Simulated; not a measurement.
NbAs:
```yaml
crystal:
  lattice:
    - [3.40447, 0.00000, 0.00000]
    - [-1.70224, 2.94836, 0.00000]
    - [0.00000, 0.00000, 3.44071]
  atoms:
    - { symbol: Nb, position: [0.00000, 0.00000, 0.00000] }
    - { symbol: As, position: [0.66667, 0.33333, 0.50000] }
```

Relaxed with HSE06. Special points in fractions of this cell's reciprocal vectors: Γ (0.000, 0.000, 0.000); M (0.500, 0.000, 0.000); K (0.333, 0.333, 0.000); A (0.000, 0.000, 0.500); L (0.500, 0.000, 0.500); H (0.333, 0.333, 0.500).

Task: List the band energies nearest the Fermi level at these points for HSE06 in a plane-wave PAW code.

Result: In eV from the Fermi level; about four levels below and three above (degenerate sets whole), none deeper than 8.9 eV; points with the same levels are listed once.

```tsv
k	below	above
Γ	-3.17 -2.49 -2.49 -0.64	1.76 1.76 5.25 5.25
M	-7.04 -3.42 -2.70 -0.72	1.14 3.16 3.79
K	-6.18 -4.90 -3.26 -0.06	1.06 1.97 1.98
A	-1.63 -1.63 -0.36 -0.36	2.41 4.21 4.21
L	-5.72 -5.16 -3.68 -0.67	3.02 3.23 4.37
H	-6.32 -5.30 -3.12 -0.71	2.95 4.20 5.34
```

Space group P-6m2. The cell is a constructed one: a structure type filled with these elements; neither database checked (COD, Materials Project) lists it. COD files the formula under space group No. 109, so this cell is another polymorph or a model. Its standing as an ambient phase is unchecked. The HSE06 relaxation kept the symmetry of its start; whether a distortion lowers the energy is not shown. No spin polarisation was allowed. The hybrid run found no gap, on a coarse k-mesh. Spin–orbit coupling is left out wherever it is not named.

Potentials: the later of the program's two PAW sets.
